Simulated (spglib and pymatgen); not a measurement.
## CsCl: a form to analyse

Input:

```
CELL_PARAMETERS angstrom
      0.00000     3.50655     3.50655
      3.50655     0.00000     3.50655
      3.50655     3.50655     0.00000
ATOMIC_POSITIONS crystal
  Cs 0.00000 0.00000 0.00000
  Cl 0.50000 0.50000 0.50000
```

Task: Reduce this cell to its standard setting and name the space group.

Result: Cubic, point group m-3m, Pearson symbol cF8, rock salt structure; the primitive cell holds 2 atoms. Sites, in one of the equivalent choices of origin:

Space group Fm-3m (No. 225); a = b = c = 7.013 Å, α = β = γ = 90.00°

```
atom  site  symmetry       x       y       z
----  ----  --------  ------  ------  ------
Cs      4a      m-3m  0.0000  0.0000  0.0000
Cl      4b      m-3m  0.5000  0.5000  0.5000
```

Coordinates from mp-573697 of the Materials Project (computed, not measured). Analysis: spglib and pymatgen, 0.01 Å.
